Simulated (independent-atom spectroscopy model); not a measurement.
# Simulated characterisation of Pr₃Zn₁₁

Density 6.975 g/cm³ (from a DFT-relaxed cell); formula mass 1140 g/mol; mass fractions Pr 37.0 %, Zn 63.0 %.

**Photoelectron survey.** Simulated without chemical shifts from Dirac-Slater cross sections, dipole angular factors and TPP-2M paths; analyser transmission is flat. The TPP-2M gap parameter is set to 0, which shortens the paths if the solid is an insulator. Listed are full shells bound by more than 14 eV, with kinetic energy above 150 eV and area above 1 % of the strongest (a doublet is listed only if both partners pass the cuts on binding and kinetic energy, and then whole if its stronger partner passes 1 %); Auger lines and the 2s levels of N, O and F are left out, and shallow levels are bands in real solids.

Conditions: photon energy 1486.7 eV, 90° between source and analyser.

```csv
binding energy (eV),assignment,relative intensity
22.3,Pr 5p,2.4
88.6,Zn 3p3/2,22.5
91.4,Zn 3p1/2,11.7
115.1,Pr 4d,23.4
139.8,Zn 3s,13.3
217.6,Pr 4p3/2,10.0
236.3,Pr 4p1/2,4.7
304.5,Pr 4s,4.1
928.8,Pr 3d5/2,49.4
948.3,Pr 3d3/2,32.9
1021.8,Zn 2p3/2,100.0
1044.9,Zn 2p1/2,49.7
1196.2,Zn 2s,25.8
```

**X-ray optical constants.** Computed refractive index n = 1 − δ + iβ (Henke tables, independent atoms, no near-edge structure). The attenuation length counts photoabsorption alone, and no critical angle is given where β exceeds 0.3 δ.

```csv
hν (eV),δ,β,attenuation length (μm),critical angle (°)
392.4,5.017e-03,1.931e-03,0.130,–
524.9,2.912e-03,8.164e-04,0.230,4.37
650,1.858e-03,4.253e-04,0.357,3.49
2920,1.471e-04,2.292e-05,1.47,0.983
13600,6.953e-06,5.249e-07,13.8,0.214
17479.3,4.234e-06,2.057e-07,27.4,0.167
25900,1.922e-06,4.608e-08,82.7,0.112
```

The total electron density is 1.86 per Å³.

**Electron-excited X-ray lines.** Calculated thin-foil intensities (RBEB ionisation, xraylib yields and rates) for an ideal detector. Only a fixed set of main lines is modelled (Kα, Kβ; from Sc Lℓ, Lη, Lα, Lβ1-4,6,15, Lγ1-3; from Gd Mα and Mβ, which are rough), and Siegbahn partners within 80 eV are merged at their weighted mean. Lines under 0.5 % are left out.

Conditions: 100 keV beam, spectrum up to 10 keV.

Peaks as energy (keV) (assignment, relative intensity): 0.884 (Zn Lℓ, 5.6), 0.907 (Zn Lη, 2.0), 1.012 (Zn Lα1,2, 100.0), 1.035 (Zn Lβ1, 38.9), 1.107 (Zn Lβ3,4, 5.2), 4.453 (Pr Lℓ, 0.94), 5.031 (Pr Lα1,2, 23.9), 5.489 (Pr Lβ1, 10.4), 5.497 (Pr Lβ4, 1.6), 5.593 (Pr Lβ3, 2.4), 5.851 (Pr Lβ2,15, 3.9), 6.327 (Pr Lγ1, 1.8), 6.610 (Pr Lγ2,3, 0.93), 8.631 (Zn Kα1,2, 80.7), 9.572 (Zn Kβ1,3, 11.0).

**Electron mean free paths.** Calculated: TPP-2M for λ, Dirac partial waves of free atoms for elastic scattering, and the effective attenuation length L = λ(1 − 0.738 ω), ω being the single-scattering albedo. The TPP-2M gap parameter is set to 0, which shortens the paths if the solid is an insulator. Both formulas are extrapolated above 2 keV.

TPP-2M valence count per formula unit: 159; free-electron plasmon energy 28.4 eV.

| energy (eV) | inelastic λ (nm) | elastic (nm) | transport (nm) | albedo | attenuation length (nm) |
| --- | --- | --- | --- | --- | --- |
| 200 | 0.606 | 0.467 | 1.23 | 0.330 | 0.459 |
| 270 | 0.711 | 0.526 | 1.42 | 0.333 | 0.537 |
| 300 | 0.757 | 0.548 | 1.50 | 0.336 | 0.569 |
| 700 | 1.33 | 0.824 | 3.19 | 0.294 | 1.04 |
| 849 | 1.53 | 0.912 | 3.98 | 0.277 | 1.22 |
| 2000 | 2.95 | 1.45 | 11.7 | 0.201 | 2.51 |
| 5000 | 6.19 | 2.48 | 43.4 | 0.125 | 5.62 |
| 8000 | 9.17 | 3.37 | 89.0 | 0.093 | 8.54 |
